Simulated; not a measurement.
Task: SrZn2Sb2 in space group P-3m1 (No. 164; Sr on 1a, Zn on 2d, Sb on 2d) is relaxed with plane-wave PAW r²SCAN. What lattice parameters of the conventional cell result?

Result: a = 4.507 Å, c = 7.737 Å.

Task: Give the free coordinates with the occupied sites.

Result: In one choice of origin and axes:

| atom | site | symmetry | x | y | z |
|---|---|---|---|---|---|
| Sr | 1a | -3m. | 0.0000 | 0.0000 | 0.0000 |
| Zn | 2d | 3m. | 0.6667 | 0.3333 | 0.3667 |
| Sb | 2d | 3m. | 0.3333 | 0.6667 | 0.2717 |

Task: Is it a metal or does it have a gap at this level?

Result: No gap at this level.

The first step of the workflow began from a Materials Project structure, measured or hypothetical; the Crystallography Open Database files this formula in space group No. 164, but the cells were not matched. Its standing as an ambient phase is unchecked. The cell was relaxed with r²SCAN under the symmetry of its start; whether a distortion lowers the energy is not shown. Scalar-relativistic: spin–orbit coupling is off unless named, which matters more the heavier the elements.

Potentials: the later of the program's two PAW sets.
